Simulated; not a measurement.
ZnS:
Space group R3m, hexagonal axes (No. 160); a = b = 3.7404 Å, c = 27.6032 Å, α = β = 90.00°, γ = 120.00°

| atom | site | symmetry | x | y | z |
|---|---|---|---|---|---|
| Zn | 3a | 3m | 0.0000 | 0.0000 | 0.0000 |
| Zn | 3a | 3m | 0.0000 | 0.0000 | 0.2223 |
| Zn | 3a | 3m | 0.0000 | 0.0000 | 0.4446 |
| S | 3a | 3m | 0.0000 | 0.0000 | 0.0832 |
| S | 3a | 3m | 0.0000 | 0.0000 | 0.5278 |
| S | 3a | 3m | 0.0000 | 0.0000 | 0.3054 |
(The calculation used a cell of 6 atoms; values per cell refer to that cell.)

Relaxed at zero pressure with LDA in a plane-wave PAW code.

The volume is lowered by 9 % and shape and atoms relax at that volume. What pressure results, and how do the axes share the change?

10.0 GPa; a -3.2 %, b -3.2 %, c -2.9 %; the energy rises by 48 meV/atom.

The gap sampled on the k-mesh is 2.17 eV before. And after?

2.60 eV.

Give the new structure.


Space group R3m, hexagonal axes (No. 160); a = b = 3.621 Å, c = 26.809 Å, α = β = 90.00°, γ = 120.00°

| atom | site | symmetry | x | y | z |
|---|---|---|---|---|---|
| Zn | 3a | 3m | 0.0000 | 0.0000 | 0.0001 |
| Zn | 3a | 3m | 0.0000 | 0.0000 | 0.2225 |
| Zn | 3a | 3m | 0.0000 | 0.0000 | 0.4447 |
| S | 3a | 3m | 0.0000 | 0.0000 | 0.0831 |
| S | 3a | 3m | 0.0000 | 0.0000 | 0.5277 |
| S | 3a | 3m | 0.0000 | 0.0000 | 0.3053 |

The phase is kept; no other phase was compared at this pressure.

The first step of the workflow began from a Materials Project structure, measured or hypothetical; the Crystallography Open Database files this formula in space group No. 160, but the cells were not matched. It is not the phase usual at ambient conditions (space group No. 186, 216). The cell was relaxed with LDA under the symmetry of its start; of distortions, only those at the zone centre were tested.

Potentials: the later of the program's two PAW sets.
